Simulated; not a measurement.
## From formation energies to a reaction energy: Sn2PbO2

Computed with DFT PBE, scalar-relativistic, plane waves, PAW. Settings: cutoff 420 eV, Γ-centred meshes spaced at most about 0.3 Å⁻¹, and about 0.25 Å⁻¹ or finer for metals (2π included), Gaussian smearing. No spin polarisation.

Energies over the elements count from the elements' standard structures at the same level (O₂ as a molecule), with no fitted energy shifts. The references include grey tin.

All energies are static (0 K, no zero-point motion). No dispersion correction is applied, so the spacing and binding between layers, chains or molecules are poorly described (SnO P4/nmm). These runs have no spin–orbit coupling, which can matter for Pb.

A trial structure of Sn2PbO2 (reached from: Dy2InNi2 type (Cmmm); relaxed: space group Cmmm (No. 65), a = 3.235 Å, b = 18.550 Å, c = 3.374 Å) has a formation energy of -0.524 eV/atom. At its composition the lowest mixture among the elements and 15 reference phases computed alike (others may be missing) consists of these:

```
       phase   source  ΔE_f (eV/atom)
  Pb (solid)  element          -0.007
SnO (P4/nmm)      COD          -1.261
```

The lowest database cell of Pb (-0.007) lies slightly below the reference, hence the non-zero entry.

Task: Write the balanced decomposition and find its energy per atom, per formula unit and per mole of formula units.

Result: Balancing Sn, Pb and O gives Sn2PbO2 → Pb + 2 SnO. The left side holds 5 atoms, and the products take 1/5 (Pb) and 4/5 (SnO) of them. The mixture therefore lies at 1/5 × (-0.007) + 4/5 × (-1.261) = -1.010 eV/atom. The reaction energy is -1.010 − (-0.524) = -0.486 eV/atom. Times 5 atoms that is -2.430 eV per Sn2PbO2, and times 96.485 it is -234 kJ per mole of Sn2PbO2. Decomposition is downhill, so the trial structure is unstable against this mixture.
